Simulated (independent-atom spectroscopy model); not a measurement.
# Microprobe k-ratios of ScSi

Material: ScSi, density 3.344 g/cm³ (from a DFT-relaxed cell). k-ratios are calculated against notional pure-element standards by Monte Carlo with 8000 tracks; absorption is included, secondary fluorescence is not, and H to Be give no line.

Beam 10 keV at normal incidence, take-off angle 52.5°.

```csv
line,mass share (%),k-ratio,k / mass fraction,escaping fraction,mean depth (nm)
Sc Kα,61.5,0.584,0.95,0.98,200
Si Kα,38.5,0.386,1.00,0.91,250
```

Run: 0.46 s of CPU time on 1 thread of Intel(R) Xeon(R) Processor @ 2.60GHz (shared host), peak memory 0.87 GiB. The time includes the standards where they had not yet been cached.
